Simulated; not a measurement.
Formation energy of RaAg in the CsCl-type structure

Level of theory: DFT, r²SCAN, scalar-relativistic, no spin polarisation; plane waves to 600 eV with PAW datasets, Γ-centred 8×8×8 mesh, 0.05 eV Gaussian smearing; PAW files: the program's generated set soft_2.

This is a trial structure made by placing the elements on a prototype's sites, so it needn't be the stable form.

The structure is cubic, space group Pm-3m (No. 221). The conventional cell has a = 4.219 Å, b = 4.219 Å, c = 4.219 Å, α = 90.00°, β = 90.00°, γ = 90.00°. Ra (site symmetry m-3m) has 8 Ag at 3.65 Å as nearest neighbours. Around Ag (site symmetry m-3m) lie 8 Ra at 3.65 Å. (Neighbours are counted to 15 % beyond the shortest distance.)

The elements were computed in their standard states with the same datasets, cutoff and functional (metals past bismuth relaxed, though not below 94.5 % of their measured volumes, the rest of the way estimated from pressure and bulk modulus). Total energies depend on the potentials used, so only differences within one code and one set of settings carry meaning.

Energy of the relaxed cell (2 atoms, smearing extrapolated to zero): -22971.647 eV. Elements, in eV/atom: Ra -15367.428, Ag -7603.949.

Q: What is the formation energy?

A: [-22971.647 − (1 × -15367.428 + 1 × -7603.949)] / 2 = -0.13 eV/atom, or -13 kJ per mole of atoms.

The value is for 0 K, without zero-point energy. A negative value shows stability against the elements alone, not against other compounds or structures.

The calculation's cell holds 39 valence electrons, an odd number. Without magnetic order each band takes two, so one stays part-filled and the crystal must be a metal.

No spin–orbit coupling, a notable omission for heavy elements.

Run times: 6 of the runs behind this (r2SCAN single point; inputs of 2 atoms) took 9 to 39 s of wall time each (median 9.6 s), on 2 threads (processor not recorded). The program was a development build.
